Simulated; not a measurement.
Task: Each is relaxed and computed with r²SCAN in a plane-wave PAW code. Which is the only one with a gap?
(A) BiB, CsCl type
(B) SrSn2As2, R-3m (Sr on 3a, Sn on 6c, As on 6c)
(C) Bi2Se3, R-3m (Bi on 6c, Se on 3a, Se on 6c)
(D) Tb2C, R-3m (Tb on 6c, C on 3a)

Result: C, Bi2Se3, R-3m (Bi on 6c, Se on 3a, Se on 6c). Bi2Se3: gap 0.82 eV (direct); BiB: metal; Tb2C: metal; SrSn2As2: metal. Caveat: open 4f shells can settle in a state that is not the lowest. Spin orders computed, not proven ground states: Tb2C, R-3m (Tb on 6c, C on 3a) ferromagnetic. Constructed cells (a structure type filled with these elements, in neither database checked): BiB, CsCl type. Standing as an ambient phase not checked: Tb2C, R-3m (Tb on 6c, C on 3a); SrSn2As2, R-3m (Sr on 3a, Sn on 6c, As on 6c). Weakly bound layers, chains or molecules computed without a dispersion correction, so cells and soft constants are ill determined: Bi2Se3, R-3m (Bi on 6c, Se on 3a, Se on 6c). All cells were relaxed under the symmetry of their starts (and spin orders); stability against distortions was not tested throughout. No Hubbard U is applied. Scalar-relativistic: spin–orbit coupling is off unless named, which matters more the heavier the elements.

Potentials: the later of the program's two PAW sets.
